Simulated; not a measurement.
A starting guess for Ba:

```xyz
1
Lattice="-2.5125 2.5125 2.5125 2.5125 -2.5125 2.5125 2.5125 2.5125 -2.5125" Properties=species:S:1:pos:R:3 pbc="T T T"
Ba     0.0000     0.0000     0.0000
```

Q: What pressure does PBEsol in a plane-wave PAW code find here?

A: -0.7 GPa.

Q: Cell and atoms are relaxed under the start's symmetry. What changes?

A: The volume shrinks by 8.6 % and the energy changes by -12 meV/atom; space group Im-3m. Structure at the end of this first relaxation, on a coarse k-mesh:
```xyz
1
Lattice="-2.4380 2.4380 2.4380 2.4380 -2.4380 2.4380 2.4380 2.4380 -2.4380" Properties=species:S:1:pos:R:3 pbc="T T T"
Ba     0.0000     0.0000     0.0000
```

The PBEsol relaxation kept the symmetry of its start. Scalar-relativistic: spin–orbit coupling is off unless named, which matters more the heavier the elements.

Potentials: the earlier of the program's two PAW sets. The files were generated under PBE; for other functionals the program regenerates the frozen cores, and for LDA and PBEsol the local potential too.
